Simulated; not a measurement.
Input:

TaMo:
```
CELL_PARAMETERS angstrom
      0.00000     2.63833     2.63833
      2.63833     0.00000     2.63833
      2.63833     2.63833     0.00000
ATOMIC_POSITIONS crystal
  Ta 0.00000 0.00000 0.00000
  Mo 0.50000 0.50000 0.50000
```

This is the PBEsol-relaxed structure.

Task: All from DFT-PBEsol with PAW potentials, unless another level is named. Give the density of states at the Fermi level.

Result: 0.70 states/eV per atom (mean over ±0.08 eV).

Task: Give the formation energy from the elements (no fitted shifts).

Result: 1.06 eV/atom.

Task: Next, the gap with spin–orbit coupling?

Result: none (metallic).

Space group Fm-3m (rock salt). The start of the workflow was typed in or built on a structure type; neither database checked (COD, Materials Project) lists it. Its standing as an ambient phase is unchecked. The cell was relaxed with PBEsol under the symmetry of its start. At this level the phase is mechanically unstable. The run is not spin-polarised. Its formation energy is positive at this level, so the cell may be metastable or incomplete. The references are the lowest solids computed at this level, not always the standard phases. Spin–orbit coupling is left out wherever it is not named.

Potentials: the earlier of the program's two PAW sets. The files were generated under PBE; for other functionals the program regenerates the frozen cores, and for LDA and PBEsol the local potential too.
